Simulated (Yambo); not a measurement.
A free-standing MoTe$_{2}$ monolayer (symmetry P-6m2, slab cell 16.6 Å high) under biaxial strain of -3 % in the plane; a = b = 3.3872 Å, c = 16.6000 Å, α = β = 90.00°, γ = 120.00°. With the G0W0 scissor the direct gap on the mesh is 2.09 eV.

Can the lowest exciton of this BSE run be trusted, and with what binding energy? (Yambo, PBE bands; 18×18×1 mesh, 5 valence and 5 conduction bands, static screening with 64 bands and a 3 Ry block, scissor 0.63 eV, Tamm-Dancoff, stochastic integration of W near q = 0.)

The mesh holds a bound state, but the numbers are provisional. These are vertical excitations (zero momentum); the indirect quasiparticle gap, about 1.67 eV, is smaller than the direct one (2.11 eV on the GW mesh). The lowest state lies at 1.62 eV (dark for light along x), the direct quasiparticle gap on this mesh at 2.09 eV. Its binding energy, counted from that gap, is 0.47 eV; it spreads over about 45 k points of the mesh. Convergence with the mesh was not shown. The first optically allowed state is at 1.64 eV. The scissor comes from a G0W0 run whose convergence isn't established. Spin-orbit coupling is left out, which matters for elements this heavy: edges can move by tenths of an eV.

Geometry strained from the cell relaxed with PBEsol, atoms relaxed again.

The potentials are those of PseudoDojo's stringent table.
